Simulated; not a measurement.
Gd2CCl2:
```
CELL_PARAMETERS angstrom
      3.75492     0.00000     0.00000
     -1.87746     3.25185     0.00000
      0.00000     0.00000     9.30389
ATOMIC_POSITIONS crystal
  Cl 0.33333 0.66667 0.83510
  Cl 0.66667 0.33333 0.16490
  Gd 0.33333 0.66667 0.35283
  Gd 0.66667 0.33333 0.64717
  C  0.00000 0.00000 0.50000
```
Starting moments (μB, in the order of the atoms Cl Cl Gd Gd C): 0.0 0.0 7.1 7.1 -0.2.

Relaxed with r²SCAN+D4.

Q: Map the electron localisation function on the plane through (0.333, 0.667, 0.835) spanned by u = [0, 0, 1] and v = [1, -1, 0] in lattice vectors, from r²SCAN+D4 in a plane-wave PAW code.

A: x is the fraction of u, y of v (the angle between them is 90°; rows are the nearest grid lines); atoms in the plane: Cl at (0.00, 0.00), Cl at (0.33, 0.33), Gd at (0.52, 0.00), Gd at (0.81, 0.33), C at (0.66, 0.67).
```
|1599996200000000489816985100110025899731|
|3699986100000000479837985101110015799853|
|9999974000000000158999852123321012689999|
|9999862000000000036787631246542101478999|
|8876520000000000000111136888875210136788|
|6654200000000000000012478899887420013566|
|0000000000000000000167888667898752000000|
|0000000000000000001278986115898763100000|
|0000000000000000001378985004898864100000|
|0000000000000000000278998667888641000000|
|0000000000122222100157899888876310000000|
|0000000014678887631025788886421121000000|
|0000000036899999863113577763124555310000|
|0000000379999999986301233211589999862000|
|0000000489998779997400121103799889973000|
|0000001589996237998610110014897117985100|
|0000001589997447998500111004898448985100|
|0000000489998789997400111003799889973000|
|5653100048999999862000001100268888621135|
|8886300026899998621121000100124665211578|
|9999851000356641125888631011000000158999|
|9999973000012210158999862001100001489999|
|3699986100000000479837985100110014799853|
|1599996200000000489816985100110025899731|
```
Scale: ten equal steps from 0.001 (start of '0') to 0.896 (end of '9'), in the order '0123456789'; x runs from 0.000 to 1.00, y from 0.000 (bottom) to 1.00 (top).

The density is the valence pseudo-density with augmentation charge, so density and ELF within about 1 Å of a nucleus are not all-electron values.

Space group P-3m1. The workflow started from an entry of the Crystallography Open Database (COD). Whether it is the stable phase at ambient conditions was not checked. The r²SCAN+D4 relaxation kept the symmetry of its start; whether a distortion lowers the energy is not shown. The final state is ferromagnetic, chosen from 2 collinear starts compared on coarse meshes (ties went to the first, and starts can fall back to one state), not a proven ground state. Caveat: open 4f shells can settle in a state that is not the lowest. Other orbital occupations within this spin state were not tried. No Hubbard U is applied. Spin–orbit coupling is left out wherever it is not named.

Potentials: the later of the program's two PAW sets.
